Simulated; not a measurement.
Starting cell, OsSi (space group P2_13):

```xyz
8
Lattice="4.7206 0.0000 0.0000 0.0000 4.7206 0.0000 0.0000 0.0000 4.7206" Properties=species:S:1:pos:R:3 pbc="T T T"
Si     0.7727     1.5876     3.1330
Si     1.5876     3.1330     0.7727
Si     3.1330     0.7727     1.5876
Si     3.9479     3.9479     3.9479
Os     4.1293     2.9516     1.7690
Os     2.9516     1.7690     4.1293
Os     1.7690     4.1293     2.9516
Os     0.5913     0.5913     0.5913
```

The atoms are displaced by Q × the pattern below (from a DFPT mode at Γ, largest move 1; Q in Å), at fixed cell.

```tsv
atom	x	y	z
Si1	0.577	-0.577	0.577
Si2	-0.577	0.577	0.577
Si3	0.577	0.577	-0.577
Si4	-0.577	-0.577	-0.577
Os5	-0.018	0.018	-0.018
Os6	0.018	-0.018	-0.018
Os7	-0.018	-0.018	0.018
Os8	0.018	0.018	0.018
```

These are LDA (plane waves to 420 eV, PAW, scalar-relativistic) values and carry that method's errors. k mesh 7×7×7 (Γ-centred), Fermi-Dirac smearing 0.05 eV. The energy includes the smearing's −TS. As the smearing reaches across the gap at some points, energies and forces of such displacements shift with the k mesh and the smearing. OsSi is run without spin polarisation. OsSi was relaxed with its symmetry unable to fall. Spin-orbit coupling is left out, though Os is heavy. ΔE is measured from the undisplaced structure. The last digit holds for this mesh only.

```tsv
Q (Å)	ΔE (meV/cell)
-0.2800	3693.3
-0.2333	2486.5
-0.1867	withheld
-0.1400	851.3
-0.0933	371.0
-0.0467	91.3
0.0000	0.0
0.0467	89.8
0.0933	356.6
0.1400	800.1
0.1867	1422.0
0.2333	2226.0
0.2800	3217.7
```

**Question.** Fit a polynomial form (powers 2, 3, 4) to the given rows and predict ΔE at Q = -0.1867.

**Answer.** Least squares on the 12 given rows: ΔE = (41560)·Q² + (-10650)·Q³ + (32040)·Q⁴, in meV/cell with Q in Å; root-mean-square residual 3.30 meV/cell. At -0.1867 the fit gives 1556.9 meV/cell; the calculation gives 1549.0 meV/cell, so the interpolation is off by 7.9 (+0.5 %). The quadratic term alone would give 1448.7 meV/cell.

(For displaced atoms, the force is minus the slope of the energy, and its curvature is a force constant, which sets phonon frequencies.)
